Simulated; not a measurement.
A plane-wave DFT run (scalar-relativistic PAW potentials unless the input names others): input and command.

```yaml
crystal:
  lattice:
    - [2.075821, -2.680329, 0.0]
    - [2.075821, 2.680329, 0.0]
    - [0.0, 0.0, 5.453475]
  atoms:
    - { symbol: Sb, position: [0.5, 0.5, 0.5], spin: 2.0 }
    - { symbol: Pb, position: [0.0, 0.0, 0.0] }
basis:
  ecutwfc: 420
kpoints:
  mp_grid: { grid: [12, 12, 8] }
hamiltonian:
  xc: pbe
  dispersion: d3bj
scf:
  occupations: { method: gaussian, width: 0.1 }
  max_iter: 100
output:
  forces: true
  eigenvalues: true
  stress: true
```

```bash
dft run input.yaml --threads 1 --pin off --max-ram 2560MiB --backend cpu --events-out ev --progress --plain --runs-dir out
```

Q: What will the program do with this input?

A: The program refuses it, because of a moment without spin polarisation (crystal.atoms[0].spin: not typed → 2.0). Without that key it is accepted.

Abridged log:
```
Error: inconsistent input (magnetization.spin_polarized): false but per-atom `spin:`, `per_species`, `initial_magnetization`, `magnetic_field`, or `spin_locking` is set
```